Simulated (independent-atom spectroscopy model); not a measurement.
## CaNiGeH: photoelectron survey

Material: CaNiGeH, density 4.612 g/cm³ (from a cell in the Crystallography Open Database). Peak areas are calculated for a homogeneous solid (computed cross sections, dipole angular factors, TPP-2M paths, tabulated binding energies of the elements, no chemical shifts). The TPP-2M gap parameter is set to 0, which shortens the paths if the solid is an insulator. Listed are full shells bound by more than 14 eV, with kinetic energy above 150 eV and area above 1 % of the strongest (a doublet is listed only if both partners pass the cuts on binding and kinetic energy, and then whole if its stronger partner passes 1 %); Auger lines and the 2s levels of N, O and F are left out, and shallow levels are bands in real solids.

Conditions: photon energy 1253.6 eV, 45° between source and analyser.

```tsv
binding energy (eV)	assignment	relative intensity
25.4	Ca 3p	8.4
29.2	Ge 3d5/2	16.0
29.8	Ge 3d3/2	10.9
44.3	Ca 3s	4.6
66.2	Ni 3p3/2	21.5
68.0	Ni 3p1/2	11.1
110.8	Ni 3s	10.9
120.8	Ge 3p3/2	32.9
124.9	Ge 3p1/2	17.0
180.1	Ge 3s	14.1
346.2	Ca 2p3/2	44.3
349.7	Ca 2p1/2	22.7
438.4	Ca 2s	25.1
852.7	Ni 2p3/2	100.0
870.0	Ni 2p1/2	50.1
1008.6	Ni 2s	20.7
```

No peak is listed for H: its lines are not excited, lie outside the range or fall under the cut.
